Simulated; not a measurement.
Mixing Yb and Y in the structure of YbSi2Au2

Computed with a plane-wave PAW code (scalar-relativistic, PAW set soft_2): PBEsol, collinear spin where a start has a moment, 420 eV cutoff, k-mesh 4×4×4.

End member YbSi2Au2, relaxed:

```
CELL_PARAMETERS angstrom
6.37620 -2.12540 5.00849
-2.12540 -6.37620 -5.00849
2.12540 6.37620 -5.00849
ATOMIC_POSITIONS crystal
Yb 0.60000 0.20000 0.40000
Yb 0.00000 0.00000 0.00000
Yb 0.20000 0.40000 0.80000
Yb 0.40000 0.80000 0.60000
Yb 0.80000 0.60000 0.20000
Au 0.30000 0.35000 0.45000
Au 0.70000 0.15000 0.05000
Au 0.90000 0.55000 0.85000
Au 0.10000 0.95000 0.65000
Au 0.50000 0.75000 0.25000
Au 0.70000 0.65000 0.55000
Au 0.10000 0.45000 0.15000
Au 0.30000 0.85000 0.95000
Au 0.50000 0.25000 0.75000
Au 0.90000 0.05000 0.35000
Si 0.60000 0.81380 0.01380
Si 0.00000 0.61380 0.61380
Si 0.20000 0.01380 0.41380
Si 0.40000 0.41380 0.21380
Si 0.80000 0.21380 0.81380
Si 0.60000 0.58620 0.78620
Si 0.00000 0.38620 0.38620
Si 0.20000 0.78620 0.18620
Si 0.40000 0.18620 0.98620
Si 0.80000 0.98620 0.58620
```

The end members, relaxed in this structure: Yb: 18.10 Å³ an atom; Y: 18.00 Å³ an atom. The 5 Yb sites of a small cell are then shared in one or more ways, and cell and atoms relax.

```tsv
sites taken	mixing energy (meV a mixed site)	volume (Å³ an atom)	volume over the mean of the ends (%)
4 Yb, 1 Y	-2.3	18.04	-0.2
```

Mixing costs or gains less than 20 meV a site, which is within the noise of k mesh and relaxation, so the sign isn't settled. Ideal mixing entropy is worth up to 18 meV a site at 300 K and 60 meV at 1000 K, so the crystal should mix when hot.

One relaxed mixed cell (Yb4YSi10Au10):

```
mixed
1.0
     6.3418   -2.1143    5.0470
    -2.1135   -6.3417   -5.0471
     2.1136    6.3417   -5.0471
Y Yb Au Si
1 4 10 10
Direct
  0.5996 0.1998 0.4003
  0.9994 0.9999 0.0001
  0.1997 0.3998 0.8005
  0.3993 0.7996 0.6003
  0.7998 0.6000 0.2004
  0.2996 0.3490 0.4501
  0.6989 0.1502 0.0507
  0.8995 0.5495 0.8494
  0.0995 0.9499 0.6504
  0.5001 0.7508 0.2513
  0.6990 0.6488 0.5494
  0.0996 0.4497 0.1502
  0.2996 0.8501 0.9512
  0.5001 0.2494 0.7498
  0.8995 0.0507 0.3506
  0.5996 0.8124 0.0129
  0.0002 0.6130 0.6131
  0.1990 0.0120 0.4129
  0.3992 0.4126 0.2125
  0.8000 0.2124 0.8135
  0.5996 0.5873 0.7878
  0.0001 0.3876 0.3877
  0.1990 0.7866 0.1875
  0.3991 0.1872 0.9871
  0.7999 0.9870 0.5881
```

Caveats: 4f shell without a U, which puts 4f levels too near the Fermi level; a moment set at the start was lost; open f or d shells may hold a state above the lowest; a small cell repeats its arrangement periodically, so this isn't a truly random crystal; the end members kept the symmetry of the structure while the mixed cells were free to distort, which can lower these; an end member made by putting another element on the site need not exist, and other phases weren't compared.

Wall-clock times, where recorded: PBEsol cell relaxation (4 runs, 5 to 25 atoms), 9.9 s to 22 min each; PBEsol single point (2 runs, 25 atoms), 11 to 21 s each. They ran on 8 threads of Arm Neoverse V1. Launch command: `dft run input.yaml --threads 8 --pin off --max-ram 14336MiB --backend cpu --events-out ev --progress --plain --runs-dir out`. Each time covers all that its run computed. The hosts were shared, and the program was a development build.
